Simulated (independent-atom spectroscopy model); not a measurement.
In₂PbS₄: ion backscattering

Material: In₂PbS₄, density 5.785 g/cm³ (from a DFT-relaxed cell). Simulated ion backscattering from a thin film (Rutherford cross sections with L'Ecuyer screening, mean atomic weights, no energy loss or resonances); ideal resolution, and atoms about as light as the ion give no peak.

Input settings:

```yaml
task: "rbs"
elements: ["In", "Pb", "S"]
counts: [2, 1, 4]
density: 5.785   # g/cm^3
ion: "He"
ion_energy: 1.5   # MeV
scattering_angle: 170   # deg
```

Conditions: 1.5 MeV ⁴He ions, scattering angle 170°.

| energy (keV) | assignment | relative intensity | kinematic factor | cross section (b/sr) |
| --- | --- | --- | --- | --- |
| 911 | S | 15.1 | 0.6076 | 0.579 |
| 1306 | In | 72.1 | 0.8707 | 5.54 |
| 1389 | Pb | 100.0 | 0.9262 | 15.3 |

Question: How do the shares of the listed intensity compare with the atomic fractions?

Answer: Pb: 53.4 % of the intensity, 14.3 % of the atoms; In: 38.5 % of the intensity, 28.6 % of the atoms; S: 8.1 % of the intensity, 57.1 % of the atoms. The Rutherford cross section grows roughly as Z².
